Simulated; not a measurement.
MgGeN₂ in space group Pna2_1 (No. 33; Mg on 4a, Ge on 4a, N on 4a, N on 4a) at seven volumes, plane-wave PAW LDA, shape and atoms relaxed at each. One row is withheld.

```csv
V (Å³/atom),P (GPa),gap on the k-mesh (eV)
10.429,?,?
10.773,11.57,3.42
11.116,5.34,3.20
11.460,0.00,3.00
11.804,-4.58,2.80
12.148,-8.49,2.60
12.492,-11.84,2.42
```

Task: Fit the shown pressures and predict the withheld one.

Result: P = (3/2)B₀(x^(7/2) − x^(5/2))[1 + (3/4)(B′ − 4)(x − 1)] with x = (V₀/V)^(2/3). Least squares on the six rows gives V₀ = 11.460 Å³/atom, B₀ = 164 GPa, B′ = 4.19. At V = 10.429, x = 1.0649 and P = 18.84 GPa. The run itself gave 18.82 GPa.

Task: Do the same for the gap.

Result: A parabola in y = ln(V/V₀) gives E_g = 3.00 + (-6.8)y + (1)y² eV; at y = -0.0943 that is 3.64 eV. The run gave 3.63 eV.

The cell was relaxed with LDA under the symmetry of its start; of distortions, only those at the zone centre were tested. Scalar-relativistic: spin–orbit coupling is off unless named, which matters more the heavier the elements.

Potentials: the later of the program's two PAW sets.
